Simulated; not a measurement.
Given:

LaCl3:
```xyz
8
Lattice="7.5593 0.0000 0.0000 -3.7796 6.5465 0.0000 0.0000 0.0000 4.3723" Properties=species:S:1:pos:R:3 pbc="T T T"
La     3.7796     2.1822     3.2792
La     0.0000     4.3644     1.0931
Cl     1.9711     4.5467     3.2792
Cl     1.8086     1.9998     1.0931
Cl     4.6072     3.9804     1.0931
Cl    -0.8276     2.5662     3.2792
Cl    -1.1435     5.9802     3.2792
Cl     4.9231     0.5664     1.0931
```

This is the HSE06-relaxed structure.

**Question.** All from plane-wave PAW HSE06, unless another level is named. Give the smallest direct gap on the standard path.

**Answer.** 5.81 eV.

**Question.** And the band gap?

**Answer.** 5.78 eV (indirect).

**Question.** Predict the valence-band maximum.

**Answer.** at M.

**Question.** What about the conduction-band minimum?

**Answer.** at Γ.

Space group P6_3/m. The first step of the workflow began from a Materials Project structure, measured or hypothetical; the Crystallography Open Database copy checked does not list it. Whether it is the stable phase at ambient conditions was not checked. The cell was relaxed with HSE06 under the symmetry of its start; its stability against distortions is not shown here. The hybrid was solved on a coarse mesh, the path and, where they were found, the r²SCAN edge points; its band edges are the extreme levels among these. Scalar-relativistic: spin–orbit coupling is off unless named, which matters more the heavier the elements.

Potentials: the later of the program's two PAW sets.
